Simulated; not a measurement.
**Bands of YIn**

```xyz
2
Lattice="3.8100 0.0000 0.0000 0.0000 3.8100 0.0000 0.0000 0.0000 3.8100" Properties=species:S:1:pos:R:3 pbc="T T T"
Y     1.9050    1.9050    1.9050
In    0.0000    0.0000    0.0000
```

Atoms are numbered in the order listed.

The cell comes from COD entry 1539397, which wasn't checked; take it as a given geometry.

Spin–orbit coupling is left out, though it moves levels of the heavy atoms by tenths of an eV or more.

All numbers below come from DFT, r2SCAN, all-electron LAPW, scalar-relativistic.

Numerical set-up: a Γ-centred 10×10×10 k mesh, Fermi–Dirac smearing of 0.05 eV, basis error target 0.5 meV/atom, no spin polarisation.

Points in fractions of the reciprocal vectors of this cell: Γ (0, 0, 0), X (0, 0.5, 0), M (0.5, 0.5, 0), R (0.5, 0.5, 0.5). The path joins them by straight lines in the order Γ–X–M–Γ–R–X–R–M; legs that retrace an earlier one aren't tabulated. Energies are in eV from the Fermi level.

(1) Metal or insulator at this level of theory?

(2) Tabulate bands 22 to 27, counted from the lowest band of the run, along the path.

Answers

(1) No gap opens: metallic or semimetallic.

(2) 
| k (1/Å) | point | band 22 | band 23 | band 24 | band 25 | band 26 | band 27 |
| --- | --- | --- | --- | --- | --- | --- | --- |
| 0.00 | Γ | -8.44 | -0.35 | -0.35 | 2.85 | 2.85 | 2.85 |
| 0.16 |  | -8.32 | -0.54 | -0.31 | 2.29 | 2.29 | 2.54 |
| 0.33 |  | -7.94 | -1.30 | -0.20 | 1.61 | 1.61 | 2.46 |
| 0.49 |  | -7.35 | -2.50 | -0.04 | 1.09 | 1.09 | 3.04 |
| 0.66 |  | -6.61 | -3.70 | 0.09 | 0.76 | 0.76 | 3.56 |
| 0.82 | X | -6.12 | -4.35 | 0.15 | 0.65 | 0.65 | 3.57 |
| 0.99 |  | -6.08 | -4.20 | 0.23 | 0.38 | 0.75 | 3.39 |
| 1.15 |  | -5.95 | -3.76 | -0.27 | 0.39 | 1.04 | 2.98 |
| 1.32 |  | -5.76 | -3.09 | -1.00 | 0.39 | 1.48 | 2.57 |
| 1.48 |  | -5.57 | -2.31 | -1.59 | -0.02 | 1.95 | 2.29 |
| 1.65 | M | -5.48 | -1.81 | -1.81 | -0.43 | 2.19 | 2.19 |
| 1.88 |  | -5.71 | -2.27 | -1.70 | 0.25 | 1.86 | 2.29 |
| 2.12 |  | -6.50 | -2.08 | -1.40 | 0.75 | 1.48 | 2.57 |
| 2.35 |  | -7.48 | -1.11 | -0.97 | 0.81 | 1.52 | 2.97 |
| 2.58 |  | -8.19 | -0.55 | -0.42 | 1.57 | 2.07 | 3.04 |
| 2.82 | Γ | -8.44 | -0.35 | -0.35 | 2.85 | 2.85 | 2.85 |
| 3.10 |  | -8.07 | -0.51 | -0.51 | 1.09 | 2.31 | 2.31 |
| 3.39 |  | -7.06 | -0.90 | -0.90 | -0.17 | 1.64 | 1.64 |
| 3.67 |  | -5.77 | -1.64 | -1.64 | -0.16 | 1.73 | 1.73 |
| 3.96 |  | -4.40 | -2.37 | -2.37 | -0.60 | 2.38 | 2.63 |
| 4.24 | R | -2.75 | -2.65 | -2.65 | -2.65 | 3.56 | 3.56 |
| 4.48 |  | -4.10 | -2.54 | -2.43 | -0.93 | 2.48 | 2.68 |
| 4.71 |  | -5.10 | -2.59 | -1.79 | 0.90 | 1.59 | 1.62 |
| 4.94 |  | -5.72 | -3.29 | -0.85 | 0.82 | 1.24 | 2.11 |
| 5.18 |  | -6.03 | -4.05 | 0.16 | 0.32 | 0.83 | 3.15 |
| 5.41 | X | -6.12 | -4.35 | 0.15 | 0.65 | 0.65 | 3.57 |
| 6.58 | R | -2.75 | -2.65 | -2.65 | -2.65 | 3.56 | 3.56 |
| 6.74 |  | -3.72 | -2.58 | -2.58 | -1.45 | 2.63 | 3.40 |
| 6.91 |  | -4.50 | -2.39 | -2.39 | 0.01 | 1.40 | 3.02 |
| 7.07 |  | -5.05 | -2.14 | -2.14 | 0.41 | 1.64 | 2.61 |
| 7.24 |  | -5.37 | -1.91 | -1.91 | -0.22 | 2.30 | 2.30 |
| 7.40 | M | -5.48 | -1.81 | -1.81 | -0.43 | 2.19 | 2.19 |

Time and hardware: the run behind this (2 atoms in its input) took 17 s of wall time on one thread (processor not recorded). The program was a development build.
